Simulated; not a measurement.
Polymorphs of TePd, each relaxed with PBEsol in a plane-wave PAW code:

A: Cmcm
a = 3.791 Å, b = 10.399 Å, c = 4.040 Å, α = β = γ = 90.00°

| atom | site | symmetry | x | y | z |
|---|---|---|---|---|---|
| Te | 4c | m2m | 0.0000 | 0.3595 | 0.2500 |
| Pd | 4c | m2m | 0.0000 | 0.0974 | 0.2500 |

B: CsCl type (Pm-3m)
a = b = c = 3.392 Å, α = β = γ = 90.00°

```tsv
atom	site	symmetry	x	y	z
Pd	1a	m-3m	0.0000	0.0000	0.0000
Te	1b	m-3m	0.5000	0.5000	0.5000
```

**Question.** Order them by energy per atom at 0 K (lowest first) at the level PBEsol.

**Answer.** A (+0 meV/atom), B (+148 meV/atom)

Constructed cells (a structure type filled with these elements, in neither database checked): B. Typed or built starts, not in the databases checked: A. All cells were relaxed under the symmetry of their starts (and spin orders); stability against distortions was not tested throughout. Rows with no word on spin ran without spin polarisation. Scalar-relativistic: spin–orbit coupling is off unless named, which matters more the heavier the elements.

Energies hold the estimated change up to a 700 eV cutoff; steps of a few meV lie near the error of the meshes.

Potentials: the earlier of the program's two PAW sets. The files were generated under PBE; for other functionals the program regenerates the frozen cores, and for LDA and PBEsol the local potential too.
